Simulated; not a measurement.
MoGe2 (space group I4/mmm)

```xyz
3
Lattice="-1.6594 1.6594 4.0966 1.6594 -1.6594 4.0966 1.6594 1.6594 -4.0966" Properties=species:S:1:pos:R:3 pbc="T T T"
Ge     0.0000     0.0000     5.4212
Ge     0.0000     0.0000     2.7719
Mo     0.0000     0.0000     0.0000
```

The slice is a (001) plane (indices of the conventional cell) through the point (0.000, 0.000, 0.000) (fractional), spanned by u = [101] and v = [011] in vectors of this cell: u (3.32 Å) and v (3.32 Å, at 90° to u). It covers one period; positions are fractions (u, v).

Method: r2SCAN (plane waves to 500 eV, PAW, scalar-relativistic). k mesh 20×20×20. These are valence fields of a PAW run, semicore shells included where kept as valence: close to a nucleus they are smooth pseudo fields. MoGe2 is run without spin polarisation. MoGe2 was relaxed with its symmetry unable to fall. This structure of MoGe2 comes from the Materials Project and wasn't matched to a measured cell, so whether it has been observed is unchecked.

Three fields on this plane, each scaled to ten steps between its own extremes (0 low, 9 high; the total valence density on a logarithmic scale, the potential cut 8 eV below its top; x marks points blanked near nuclei; v = 0 in the bottom row):

Map A
```
|xxxxxx202686202xxxxx|
|xxxxxx203787302xxxxx|
|xxxxxx224898422xxxxx|
|xxxxx42369996324xxxx|
|xxxx4235899985324xxx|
|x2222357899987532222|
|00023578999998753200|
|12346889988899886432|
|56789999888889999876|
|88899999888889999988|
|56789999888889999876|
|12346889988899886432|
|00023578999998753200|
|x2222357899987532222|
|xxxx4235899985324xxx|
|xxxxx42369996324xxxx|
|xxxxxx224898422xxxxx|
|xxxxxx203787302xxxxx|
|xxxxxx202686202xxxxx|
|xxxxxxx0158510xxxxxx|
```

Map B
```
|xxxxxx026999620xxxxx|
|xxxxxx037999730xxxxx|
|xxxxxx058999850xxxxx|
|xxxxx03689998630xxxx|
|xxxx0257899987520xxx|
|x0003577888887753000|
|22356777777777776532|
|66788887666667888876|
|99999987655567899999|
|99999987655567899999|
|99999987655567899999|
|66788887666667888876|
|22356777777777776532|
|x0003577888887753000|
|xxxx0257899987520xxx|
|xxxxx03689998630xxxx|
|xxxxxx058999850xxxxx|
|xxxxxx037999730xxxxx|
|xxxxxx026999620xxxxx|
|xxxxxxx2699962xxxxxx|
```

Map C
```
|xxxxxx941000149xxxxx|
|xxxxxx841000148xxxxx|
|xxxxxx731101137xxxxx|
|xxxxx95321112359xxxx|
|xxxx9643222223469xxx|
|x9875433222223345789|
|44433333333333333344|
|11112223333333222111|
|00011223344433221100|
|00001223344433221000|
|00011223344433221100|
|11112223333333222111|
|44433333333333333344|
|x9875433222223345789|
|xxxx9643222223469xxx|
|xxxxx95321112359xxxx|
|xxxxxx731101137xxxxx|
|xxxxxx841000148xxxxx|
|xxxxxx941000149xxxxx|
|xxxxxxx4100014xxxxxx|
```

Task: Assign the maps to these fields: electron localisation function (ELF); valence electron density; electrostatic potential energy of an electron, from the cell's mean.

Result: A is the electron localisation function (ELF); B is the electrostatic potential energy of an electron, from the cell's mean; C is the valence electron density.
